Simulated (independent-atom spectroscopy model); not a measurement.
**X-ray reflectivity of LiNbO₃ / SiO₂**

Model calculation of the specular X-ray reflectivity by Parratt recursion with Névot-Croce roughness and Henke factors; no beam divergence or background; θ is the grazing angle of incidence, not 2θ. Photon energy 6930.3 eV; layers from the top.

```
 layer  density (g/cm³)  thickness (nm)  roughness of its top (nm)
LiNbO₃             4.21            1.75                       0.58
  SiO₂              2.2       substrate                       0.58
```

| θ (°) | log₁₀ R |
| --- | --- |
| 0.1 | -0.01 |
| 0.15 | -0.02 |
| 0.2 | -0.03 |
| 0.25 | -0.13 |
| 0.3 | -0.99 |
| 0.35 | -1.36 |
| 0.4 | -1.62 |
| 0.45 | -1.82 |
| 0.5 | -2.00 |
| 0.55 | -2.14 |
| 0.6 | -2.28 |
| 0.65 | -2.40 |
| 0.7 | -2.51 |
| 0.75 | -2.61 |
| 0.8 | -2.71 |
| 0.85 | -2.81 |
| 0.9 | -2.90 |
| 0.95 | -2.99 |
| 1 | -3.08 |
| 1.05 | -3.17 |
| 1.1 | -3.26 |
| 1.15 | -3.35 |
| 1.2 | -3.43 |
| 1.25 | -3.52 |
| 1.3 | -3.61 |
| 1.35 | -3.70 |
| 1.4 | -3.79 |
| 1.45 | -3.88 |
| 1.5 | -3.97 |
| 1.55 | -4.06 |
| 1.6 | -4.15 |
| 1.65 | -4.25 |
| 1.7 | -4.34 |
| 1.75 | -4.44 |
| 1.8 | -4.54 |
| 1.85 | -4.65 |
| 1.9 | -4.75 |
| 1.95 | -4.86 |
| 2 | -4.96 |
| 2.05 | -5.08 |
| 2.1 | -5.19 |
| 2.15 | -5.30 |
| 2.2 | -5.42 |
| 2.25 | -5.55 |
| 2.3 | -5.67 |
| 2.35 | -5.80 |
| 2.4 | -5.93 |
| 2.45 | -6.06 |
| 2.5 | -6.20 |
| 2.55 | -6.34 |
| 2.6 | -6.48 |
| 2.65 | -6.62 |
| 2.7 | -6.76 |
| 2.75 | -6.90 |
| 2.8 | -7.03 |
| 2.85 | -7.16 |
| 2.9 | -7.27 |
| 2.95 | -7.38 |
| 3 | -7.47 |
| 3.05 | -7.55 |

The reflectivity stays below one half from 0.3° on. Away from its ends the grid shows no minima deeper than 0.02 in log₁₀ R, and log₁₀ R is -7.6 at 3.05°.
